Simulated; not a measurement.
# ScGa: 20 steps of 1.5 fs from 500 K

These are results of DFT, r2SCAN, all-electron LAPW, scalar-relativistic, not measurements.

Command: `dft run input.yaml --threads 2 --pin off --max-ram 6144MiB --backend cpu --events-out ev --progress --plain --runs-dir out` The run took 14 min on 2 threads of Arm Neoverse V1 (shared host), peak memory 0.73 GiB.

```yaml
crystal:
  lattice:
    - [2.011, -5.1025, 0.0]
    - [2.011, 5.1025, 0.0]
    - [0.0, 0.0, 3.895]
  atoms:
    - { symbol: Sc, position: [0.862, 0.138, 0.25] }
    - { symbol: Sc, position: [0.138, 0.862, 0.75] }
    - { symbol: Ga, position: [0.583, 0.417, 0.25] }
    - { symbol: Ga, position: [0.417, 0.583, 0.75] }
kpoints:
  mp_grid: { grid: [5, 5, 5] }
scf:
  occupations: { method: fermi_dirac, width: 0.08 }
hamiltonian:
  xc: r2scan
  pseudopotentials: { kind: all_electron, lapw: { basis_error: 0.001 } }
output:
  forces: true
  stress: true
md:
  timestep: 1.5
  n_steps: 20
  ensemble: nve
  temperature: 500
  initial_velocities: maxwell_boltzmann
  seed: 320708
```

The geometry is COD entry 2310243, unchecked; take it as a test cell.

Each frame lists Cartesian positions (Å) and forces (eV/Å). Free energies count from the first step, -147422.1866 eV.

Step 0 (t = 0.0 fs): E = 0.0 meV, T = 500 K, conserved energy 0.0 meV

```
Sc    2.0110   -3.6942    0.9738     0.000  -0.036   0.000
Sc    2.0110    3.6942    2.9213     0.000   0.036   0.000
Ga    2.0110   -0.8470    0.9738     0.000   0.288   0.000
Ga    2.0110    0.8470    2.9213     0.000  -0.288   0.000
```

Step 1 (t = 1.5 fs): E = +2.7 meV, T = 493 K, conserved energy 0.0 meV

```
Sc    2.0114   -3.6929    0.9763     0.012  -0.051  -0.010
Sc    2.0142    3.6936    2.9156    -0.035   0.047   0.029
Ga    2.0051   -0.8509    0.9726     0.041   0.324  -0.001
Ga    2.0146    0.8504    2.9244    -0.018  -0.319  -0.018
```

Step 2 (t = 3.0 fs): E = +6.2 meV, T = 484 K, conserved energy 0.0 meV

```
Sc    2.0118   -3.6915    0.9789     0.024  -0.067  -0.020
Sc    2.0174    3.6930    2.9100    -0.071   0.057   0.058
Ga    1.9991   -0.8547    0.9714     0.082   0.359  -0.003
Ga    2.0182    0.8538    2.9276    -0.036  -0.349  -0.035
```

Step 3 (t = 4.5 fs): E = +10.5 meV, T = 473 K, conserved energy 0.0 meV

```
Sc    2.0122   -3.6903    0.9815     0.037  -0.082  -0.029
Sc    2.0206    3.6925    2.9043    -0.106   0.067   0.087
Ga    1.9932   -0.8584    0.9702     0.123   0.393  -0.006
Ga    2.0218    0.8570    2.9307    -0.054  -0.378  -0.052
```

Step 4 (t = 6.0 fs): E = +15.6 meV, T = 460 K, conserved energy 0.0 meV

```
Sc    2.0126   -3.6890    0.9840     0.049  -0.096  -0.039
Sc    2.0237    3.6920    2.8988    -0.141   0.075   0.116
Ga    1.9874   -0.8620    0.9690     0.164   0.426  -0.009
Ga    2.0254    0.8601    2.9339    -0.072  -0.405  -0.068
```

Step 5 (t = 7.5 fs): E = +21.4 meV, T = 445 K, conserved energy 0.0 meV

```
Sc    2.0130   -3.6878    0.9865     0.062  -0.110  -0.048
Sc    2.0268    3.6915    2.8933    -0.176   0.083   0.144
Ga    1.9815   -0.8654    0.9678     0.205   0.458  -0.013
Ga    2.0290    0.8631    2.9370    -0.090  -0.431  -0.083
```

Step 6 (t = 9.0 fs): E = +27.8 meV, T = 428 K, conserved energy 0.0 meV

```
Sc    2.0135   -3.6867    0.9890     0.075  -0.123  -0.057
Sc    2.0298    3.6910    2.8878    -0.211   0.090   0.173
Ga    1.9758   -0.8687    0.9666     0.245   0.488  -0.018
Ga    2.0325    0.8659    2.9401    -0.109  -0.455  -0.098
```

Step 7 (t = 10.5 fs): E = +34.8 meV, T = 410 K, conserved energy 0.0 meV

```
Sc    2.0140   -3.6856    0.9915     0.087  -0.135  -0.066
Sc    2.0326    3.6906    2.8825    -0.245   0.097   0.201
Ga    1.9701   -0.8719    0.9654     0.284   0.517  -0.023
Ga    2.0360    0.8686    2.9432    -0.127  -0.478  -0.112
```

Step 8 (t = 12.0 fs): E = +42.3 meV, T = 391 K, conserved energy 0.0 meV

```
Sc    2.0145   -3.6845    0.9940     0.100  -0.147  -0.075
Sc    2.0354    3.6903    2.8772    -0.278   0.102   0.229
Ga    1.9645   -0.8749    0.9642     0.323   0.544  -0.028
Ga    2.0395    0.8712    2.9462    -0.144  -0.499  -0.126
```

Step 9 (t = 13.5 fs): E = +50.2 meV, T = 371 K, conserved energy 0.0 meV

```
Sc    2.0151   -3.6836    0.9964     0.112  -0.158  -0.083
Sc    2.0380    3.6900    2.8720    -0.311   0.107   0.256
Ga    1.9590   -0.8777    0.9630     0.361   0.569  -0.034
Ga    2.0429    0.8736    2.9492    -0.162  -0.519  -0.139
```

Step 10 (t = 15.0 fs): E = +58.3 meV, T = 350 K, conserved energy 0.0 meV

```
Sc    2.0158   -3.6827    0.9987     0.123  -0.167  -0.091
Sc    2.0405    3.6897    2.8670    -0.343   0.111   0.283
Ga    1.9537   -0.8803    0.9617     0.398   0.593  -0.039
Ga    2.0463    0.8758    2.9521    -0.178  -0.537  -0.152
```

Step 11 (t = 16.5 fs): E = +66.7 meV, T = 328 K, conserved energy 0.0 meV

```
Sc    2.0165   -3.6819    1.0011     0.134  -0.176  -0.099
Sc    2.0428    3.6895    2.8621    -0.373   0.114   0.309
Ga    1.9484   -0.8828    0.9605     0.434   0.615  -0.045
Ga    2.0496    0.8779    2.9550    -0.195  -0.553  -0.165
```

Step 12 (t = 18.0 fs): E = +75.2 meV, T = 306 K, conserved energy +0.1 meV

```
Sc    2.0173   -3.6812    1.0033     0.144  -0.184  -0.107
Sc    2.0449    3.6894    2.8574    -0.403   0.116   0.334
Ga    1.9433   -0.8851    0.9592     0.469   0.636  -0.051
Ga    2.0528    0.8798    2.9579    -0.210  -0.567  -0.177
```

Step 13 (t = 19.5 fs): E = +83.7 meV, T = 284 K, conserved energy +0.1 meV

```
Sc    2.0181   -3.6806    1.0056     0.153  -0.191  -0.114
Sc    2.0468    3.6893    2.8528    -0.431   0.117   0.359
Ga    1.9383   -0.8871    0.9580     0.503   0.654  -0.057
Ga    2.0560    0.8815    2.9607    -0.225  -0.580  -0.189
```

Step 14 (t = 21.0 fs): E = +92.2 meV, T = 263 K, conserved energy +0.1 meV

```
Sc    2.0190   -3.6801    1.0077     0.162  -0.197  -0.121
Sc    2.0485    3.6893    2.8484    -0.457   0.118   0.383
Ga    1.9335   -0.8890    0.9567     0.535   0.670  -0.062
Ga    2.0591    0.8831    2.9634    -0.239  -0.591  -0.200
```

Step 15 (t = 22.5 fs): E = +100.4 meV, T = 241 K, conserved energy +0.1 meV

```
Sc    2.0200   -3.6796    1.0099     0.169  -0.202  -0.127
Sc    2.0500    3.6893    2.8442    -0.482   0.118   0.406
Ga    1.9289   -0.8906    0.9554     0.566   0.684  -0.067
Ga    2.0622    0.8844    2.9661    -0.253  -0.600  -0.212
```

Step 16 (t = 24.0 fs): E = +108.4 meV, T = 221 K, conserved energy +0.1 meV

```
Sc    2.0211   -3.6793    1.0119     0.176  -0.206  -0.133
Sc    2.0513    3.6894    2.8401    -0.505   0.117   0.427
Ga    1.9244   -0.8921    0.9540     0.595   0.696  -0.071
Ga    2.0651    0.8856    2.9687    -0.265  -0.607  -0.223
```

Step 17 (t = 25.5 fs): E = +116.0 meV, T = 201 K, conserved energy +0.1 meV

```
Sc    2.0223   -3.6791    1.0139     0.181  -0.208  -0.139
Sc    2.0523    3.6895    2.8363    -0.526   0.115   0.448
Ga    1.9201   -0.8933    0.9527     0.622   0.706  -0.074
Ga    2.0680    0.8866    2.9712    -0.277  -0.612  -0.234
```

Step 18 (t = 27.0 fs): E = +123.2 meV, T = 183 K, conserved energy +0.1 meV

```
Sc    2.0235   -3.6789    1.0158     0.185  -0.210  -0.144
Sc    2.0531    3.6897    2.8327    -0.545   0.113   0.466
Ga    1.9160   -0.8943    0.9513     0.647   0.713  -0.077
Ga    2.0708    0.8874    2.9737    -0.287  -0.616  -0.245
```

Step 19 (t = 28.5 fs): E = +129.8 meV, T = 165 K, conserved energy +0.1 meV

```
Sc    2.0248   -3.6789    1.0177     0.188  -0.210  -0.149
Sc    2.0536    3.6899    2.8293    -0.562   0.109   0.484
Ga    1.9121   -0.8951    0.9499     0.671   0.718  -0.078
Ga    2.0735    0.8880    2.9761    -0.297  -0.618  -0.256
```

Step 20 (t = 30.0 fs): E = +135.9 meV, T = 150 K, conserved energy +0.1 meV

```
Sc    2.0263   -3.6789    1.0194     0.190  -0.209  -0.154
Sc    2.0538    3.6902    2.8262    -0.576   0.106   0.500
Ga    1.9084   -0.8956    0.9485     0.692   0.721  -0.078
Ga    2.0761    0.8884    2.9784    -0.306  -0.618  -0.268
```

Q: What is the mean temperature over the last 11 frames?

A: 245 K; so short a run of so small a cell isn't equilibrated.
